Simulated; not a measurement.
Data:

Nb3Ir:
```
CELL_PARAMETERS angstrom
      4.05674     0.00000     0.00000
      0.00000     4.05674     0.00000
      0.00000     0.00000     4.05674
ATOMIC_POSITIONS crystal
  Nb 0.00000 0.50000 0.50000
  Nb 0.50000 0.50000 0.00000
  Nb 0.50000 0.00000 0.50000
  Ir 0.00000 0.00000 0.00000
```

This is the PBEsol-relaxed structure.

**Question.** All from the unnamed program at the PBEsol level (PAW), unless another level is named. Estimate the density of states at the Fermi level.

**Answer.** 1.0 states/eV per atom (mean over ±0.08 eV).

**Question.** What about the formation energy from the elements (no fitted shifts)?

**Answer.** -0.11 eV/atom.

Space group Pm-3m (Cu3Au type). A made-up cell: these elements were put on the sites of a structure type; neither database checked (COD, Materials Project) lists it. COD files the formula under space group No. 223. Its standing as an ambient phase is unchecked. The PBEsol relaxation kept the symmetry of its start. At this level the phase is mechanically unstable. No spin polarisation was allowed. The references are the lowest solids computed at this level, not always the standard phases. Scalar-relativistic: spin–orbit coupling is off unless named, which matters more the heavier the elements.

Potentials: the earlier of the program's two PAW sets. The files were generated under PBE; for other functionals the program regenerates the frozen cores, and for LDA and PBEsol the local potential too.
